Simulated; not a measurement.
## Energy ranking of CuSnO structures

Level of theory: DFT PBE, scalar-relativistic, plane waves, PAW. Settings: cutoff 420 eV, Γ-centred meshes spaced at most about 0.3 Å⁻¹, and about 0.25 Å⁻¹ or finer for metals (2π included), Gaussian smearing. No spin polarisation.

The zero of energy is the elements' standard structures at the same level (O₂ as a molecule); no fitted shifts are applied. The references include grey tin.

All energies are static (0 K, no zero-point motion). The comparison covers the computed candidates alone. In P-6m2 at 20.1 Å³/atom, Pmmm, P-6m2 at 16.1 Å³/atom, P-6m2 at 16.6 Å³/atom an odd number of electrons in the primitive cell allows no gap without spin; a larger cell or a magnetic state could open one. A magnetic state wasn't ruled out in cells without spin, among them Pmma. No Hubbard U is applied to the 3d shell of Cu.

Invented guesses were relaxed alike, and ends that match in structure were merged. ΔE counts from the first row. Coordination counts O atoms around Cu and Sn (those within 1.25 times the shortest such distance or 1.15 times the sum of covalent radii, 1.27 where that leaves under three; the shortest distance is added where it exceeds 1.18 times the sum of covalent radii). The ends were matched against large subsets of the Crystallography Open Database and the Materials Project, so a missing match doesn't prove that a structure is unreported.

```
#                                        reached from  type and space group  atoms  Å³/atom                      coordination  ΔE (meV/atom)  gap on mesh (eV)  in databases
1  a relaxed cell, shaken at random and relaxed again         Pmma (No. 51)      6     17.0                        Cu 2, Sn 2              0              0.00      no match
2                                  LiNiN type (P-6m2)       P-6m2 (No. 187)      3     20.1             Cu 2, Sn 3 from 2.5 Å            222              0.00      no match
3                                         random cell         Pmmm (No. 47)      3     19.8             Cu 2, Sn 4 from 3.2 Å            392              0.00      no match
4                                 CaZnSi type (P-6m2)       P-6m2 (No. 187)      3     16.1             Cu 6 from 2.9 Å, Sn 3            501              0.00      no match
5                              BaCuAs type (P6_3/mmc)    P6_3/mmc (No. 194)      6     16.1  Cu 6 from 2.9 Å, Sn 6 from 2.9 Å            896              0.00      no match
6                                 SrAlGa type (P-6m2)       P-6m2 (No. 187)      3     16.6  Cu 6 from 2.9 Å, Sn 6 from 2.9 Å            985              0.00      no match
```

The lowest: Space group Pmma (No. 51), orthorhombic, a = 6.116 Å, b = 3.435 Å, c = 4.862 Å. Around Cu lie 2 O at 1.88 Å, 2 Cu at 3.06 Å, 4 Sn at 3.21 Å, 2 Cu at 3.44 Å and 4 Sn at 3.48 Å; Sn is surrounded by 2 O at 2.30 Å, 2 Sn at 3.08 Å, 4 Cu at 3.21 Å, 2 Sn at 3.44 Å and 4 Cu at 3.48 Å; O has 2 Cu at 1.88 Å and 2 Sn at 2.30 Å. Its energy over the elements is −0.50 eV/atom. A negative formation energy is needed for stability but isn't enough: competing phases decide. An observed structure of this formula, if there is one, may be missing.

```
Cu Sn O
1.0
     6.11618    0.00000    0.00000
     0.00000    3.43531    0.00000
     0.00000    0.00000    4.86162
Cu Sn O
2 2 2
Direct
  0.50000 0.00000 0.00000
  0.00000 0.00000 0.00000
  0.25000 0.50000 0.53829
  0.75000 0.50000 0.46171
  0.25000 0.00000 0.22489
  0.75000 0.00000 0.77511
```

The second: Space group P-6m2 (No. 187), hexagonal, a = 4.323 Å, c = 3.728 Å. Cu is surrounded by 2 O at 1.86 Å and 6 Sn at 3.12 Å; Sn is surrounded by 3 O at 2.50 Å and 6 Cu at 3.12 Å; O has 2 Cu at 1.86 Å and 3 Sn at 2.50 Å. Counting O atoms around Cu and Sn, the first has Cu 2, Sn 2 and the second has Cu 2, Sn 3 from 2.5 Å. Shaken at random and relaxed again, row 3 falls into row 1, 0.39 eV/atom lower, so it is a saddle point or a shallow minimum. Cells without such a test can be saddle points. Some types were kept out of the candidates beforehand, so the set may lack a known form.
